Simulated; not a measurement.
ZrSiS in space group P4/nmm (No. 129; Zr on 2c, Si on 2a, S on 2c) under volume change, LDA in a plane-wave PAW code, shape and atoms relaxed at each volume.

```
V (Å³/atom)  E − E(relaxed) (meV/atom)  P (GPa)
-----------  -------------------------  -------
14.796                               …        …
15.283                            30.3    10.51
15.771                             7.2     4.83
16.259                             0.0     0.00
16.747                               …        …
17.234                            24.2    -7.53
17.722                            51.6   -10.30
```

**Question.** Fill in the missing entries.

**Answer.** 
- 14.796, E − E(relaxed) (meV/atom): 72.1
- 14.796, P (GPa): 17.17
- 16.747, E − E(relaxed) (meV/atom): 6.4
- 16.747, P (GPa): -4.09

**Question.** What does a third-order Birch–Murnaghan fit give for V₀, B₀ and B′?

**Answer.** V₀ = 16.26 Å³/atom, B₀ = 147 GPa, B′ = 4.6.

The first step of the workflow began from a Materials Project structure, measured or hypothetical; the Crystallography Open Database files this formula in space group No. 129, but the cells were not matched. Its standing as an ambient phase is unchecked. Symmetry was held in the LDA relaxation; of distortions, only those at the zone centre were tested. The run is not spin-polarised.

Potentials: the later of the program's two PAW sets.
